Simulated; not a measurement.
SnH:
```
CELL_PARAMETERS angstrom
      4.71749     0.00000     0.00000
     -2.35875     4.08547     0.00000
      0.00000     0.00000    35.00000
ATOMIC_POSITIONS crystal
  Sn 0.33333 0.66667 0.48827
  Sn 0.66667 0.33333 0.51173
  H  0.33333 0.66667 0.43863
  H  0.66667 0.33333 0.56137
```
Free-standing layer in the xy plane with vacuum along z and no interaction between images.

Relaxed with PBE. Special points in fractions of this cell's reciprocal vectors: Γ (0.000, 0.000, 0.000); M (0.500, 0.000, 0.000); K (0.333, 0.333, 0.000).

List the band energies nearest the valence-band maximum at these points for DFT-PBE with spin–orbit coupling with PAW potentials.

In eV from the valence-band maximum; about four levels below and three above (degenerate sets whole), none deeper than 8.9 eV; points with the same levels are listed once.

```tsv
k	below	above
Γ	-0.42 -0.42 0.00 0.00	0.22 0.22 3.06 3.06
M	-2.62 -2.62 -1.38 -1.38	1.40 1.40 3.33 3.33
K	-2.81 -2.81 -2.54 -2.54	3.62 3.62 3.73 3.73
```

Space group P-3m1 (capped honeycomb (chair)-type). The layer was typed in or built on a layer type; whether it exists free-standing was not checked. The cell was relaxed with PBE under the symmetry of its start; whether a distortion lowers the energy is not shown.

Potentials: the later of the program's two PAW sets.
